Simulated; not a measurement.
VN:
```yaml
crystal:
  lattice:
    - [2.70931, 0.00000, 0.00000]
    - [-1.35466, 2.34633, 0.00000]
    - [0.00000, 0.00000, 5.25727]
  atoms:
    - { symbol: V, position: [0.00000, 0.00000, 0.00000] }
    - { symbol: V, position: [0.00000, 0.00000, 0.50000] }
    - { symbol: N, position: [0.33333, 0.66667, 0.25000] }
    - { symbol: N, position: [0.66667, 0.33333, 0.75000] }
```

Relaxed with HSE06. Special points in fractions of this cell's reciprocal vectors: Γ (0.000, 0.000, 0.000); M (0.500, 0.000, 0.000); K (0.333, 0.333, 0.000); A (0.000, 0.000, 0.500); L (0.500, 0.000, 0.500); H (0.333, 0.333, 0.500).

### Question
List the band energies nearest the Fermi level at these points for HSE06 in a plane-wave PAW code.

### Answer
In eV from the Fermi level; about four levels below and three above (degenerate sets whole), none deeper than 8.9 eV; points with the same levels are listed once.

```tsv
k	below	above
Γ	-1.27 -1.27 -0.37 -0.37	0.01 0.01 2.35 2.35
M	-5.12 -3.45 -2.86 -1.74	1.84 2.70 3.02
K	-7.76 -6.52 -6.52 -4.67	0.01 0.01 1.22 1.22
A	-4.02 -4.02 -4.02 -4.02	0.16 0.16 0.52 0.52 0.52 0.52
L	-4.74 -4.74 -2.07 -2.07	2.79 2.79 3.09 3.09
H	-6.30 -6.30 -0.67 -0.67	2.30 2.30 2.72 2.72
```

Space group P6_3/mmc (NiAs type). A made-up cell: these elements were put on the sites of a structure type; the Crystallography Open Database copy checked does not list it. It is not the phase usual at ambient conditions (space group No. 225). The HSE06 relaxation kept the symmetry of its start; whether a distortion lowers the energy is not shown. A PBEsol relaxation beforehand began spin-polarised and lost its moments; the HSE06 relaxation and bands were then run without spin polarisation, so a magnetic state under HSE06 is not ruled out. The volume moved by -22 % from the start of the relaxation. The hybrid run found no gap, on a coarse k-mesh.

Potentials: the later of the program's two PAW sets.
